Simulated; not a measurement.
GaN in space group P6_222 (No. 180; Ga on 3d, N on 3c) under volume change, DFT-r²SCAN with PAW potentials, shape and atoms relaxed at each volume.

| V (Å³/atom) | E − E(relaxed) (meV/atom) | P (GPa) | gap on the k-mesh (eV) |
|---|---|---|---|
| 9.453 | 64.3 | 23.96 | 2.69 |
| 9.764 | 27.0 | 14.65 | 2.41 |
| 10.076 | … | … | … |
| 10.388 | 0.0 | 0.00 | 1.89 |
| 10.699 | 5.7 | -5.74 | 1.65 |
| 11.011 | 21.8 | -10.60 | 1.41 |
| 11.322 | … | … | … |

Problem. What belongs in the gaps?

Solution. 
- 10.076, E − E(relaxed) (meV/atom): 6.4
- 10.076, P (GPa): 6.73
- 10.076, gap on the k-mesh (eV): 2.14
- 11.322, E − E(relaxed) (meV/atom): 46.5
- 11.322, P (GPa): -14.73
- 11.322, gap on the k-mesh (eV): 1.16

Problem. What does a third-order Birch–Murnaghan fit give for V₀, B₀ and B′?

Solution. V₀ = 10.39 Å³/atom, B₀ = 207 GPa, B′ = 4.4.

Problem. How does the gap respond to pressure near equilibrium?

Solution. A straight line through all seven volumes gives dE_g/d ln V ≈ -8.4 eV, so dE_g/dP = −(dE_g/d ln V)/B₀ ≈ 41 meV/GPa (for the gap sampled on this mesh).

The start of the workflow was typed in or built on a structure type; neither database checked (COD, Materials Project) lists it. It is not the phase usual at ambient conditions (wurtzite, space group No. 186). The cell was relaxed with r²SCAN under the symmetry of its start; its stability against distortions is not shown here. Spin–orbit coupling is left out wherever it is not named.

Potentials: the later of the program's two PAW sets.
